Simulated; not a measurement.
Here is the system:

Interlayer sliding in a free bilayer taken from bulk MoSe2 (2H-MoS2 type, space group P6_3/mmc): the upper half of the atoms below is shifted in the plane.

```xyz
6
Lattice="3.3054 0.0000 0.0000 1.6527 2.8626 0.0000 0.0000 0.0000 24.8626" Properties=species:S:1:pos:R:3 pbc="T T T"
Se     1.6527     0.9542     7.4946
Mo     3.3054     1.9084     9.1508
Se     1.6527     0.9542    10.8084
Se     3.3054     1.9084    14.0542
Mo     1.6527     0.9542    15.7118
Se     3.3054     1.9084    17.3680
```

In-plane vectors a = (3.305, 0.000) Å, b = (1.653, 2.863) Å, area 9.46 Å². The shift is s times the vector a (length 3.305 Å), so s = 1 restores the start. Atoms relax along the normal only. γ = [E(shift) − E(0)] / area.

These are r2SCAN+rVV10 (plane waves to 500 eV, PAW, scalar-relativistic) values and carry that method's errors. k mesh 11×11×1 (Γ-centred), Fermi-Dirac smearing 0.05 eV. Energies are extrapolated to zero smearing. MoSe2 is run without spin polarisation. MoSe2 was relaxed with its symmetry unable to fall. γ is measured from zero shift.

The scan covers s from 0.000 to 0.917 in 12 points.

Question: At which s is γ highest?

Answer: s = 0.500.

Question: Does γ have a local minimum between the ends of the line, and at which s?

Answer: No computed point is one.

Question: What is the highest γ among twelve even steps of s?

Answer: 88 mJ/m².

Question: By how much does the gap between the layers widen from the lowest to the highest stacking on this line?

Answer: 0.4 Å.

Question: Which atoms are eclipsed at s = 0.500?

Answer: No atom directly above another.

(The slope of γ gives the shear force per area between the displaced halves; near zero shift its curvature is an elastic stiffness.)
